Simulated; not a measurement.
Relaxed-ion elastic tensor of Zr (hcp (Mg type), P6_3/mmc) in GPa (Voigt order), the unnamed program at the PBEsol level (PAW); density 6.74 g/cm³, 22.47 Å³ per atom.

|  | 1 | 2 | 3 | 4 | 5 | 6 |
|---|---|---|---|---|---|---|
| 1 | 135 | 79.3 | 72.7 | 0.0 | 0.0 | 0.0 |
| 2 | 79.3 | 135 | 72.7 | 0.0 | 0.0 | 0.0 |
| 3 | 72.7 | 72.7 | 172 | 0.0 | 0.0 | 0.0 |
| 4 | 0.0 | 0.0 | 0.0 | 22.5 | 0.0 | 0.0 |
| 5 | 0.0 | 0.0 | 0.0 | 0.0 | 22.5 | 0.0 |
| 6 | 0.0 | 0.0 | 0.0 | 0.0 | 0.0 | 28.0 |

Is the crystal mechanically stable?

Yes: the smallest eigenvalue of C is 22.5 GPa.

Work out the Voigt, Reuss and Hill averages.

K_V = 99.1, K_R = 98.3, K_H = 98.7; G_V = 29.1, G_R = 27.3, G_H = 28.2 GPa.

Give Young's modulus, Poisson's ratio, Pugh's ratio and the universal anisotropy index.

E = 9KG/(3K + G) = 77.3 GPa; ν = 0.37; K/G = 3.50 (ductile by the Pugh limit of 1.75); A_U = 5G_V/G_R + K_V/K_R − 6 = 0.34.

Estimate the sound speeds and the Debye temperature.

v_l = √((K + 4G/3)/ρ) = 4500 m/s, v_t = √(G/ρ) = 2050 m/s, mean 2310 m/s; Θ = (h/k)(3n/4πV)^(1/3) v_m = 243 K.

Solve the Christoffel equation for the three sound speeds along x, y, z.

Eigenvalues of C_ijkl n_j n_l equal ρv². In km/s, slowest first: x 1.82, 2.04, 4.48; y 1.82, 2.04, 4.48; z 1.82, 1.82, 5.05.

How much does each axis shrink under pressure?

Linear compressibilities β_i = Σ_j S_ij (j = 1 to 3): x 3.8, y 3.8, z 2.6 per TPa.

The cell was relaxed with PBEsol under the symmetry of its start. No spin polarisation was allowed. As this level gives no gap, shear constants depend on the k-mesh and smearing (Fermi–Dirac, 0.1 eV here).

Potentials: the earlier of the program's two PAW sets. The files were generated under PBE; for other functionals the program regenerates the frozen cores, and for LDA and PBEsol the local potential too.
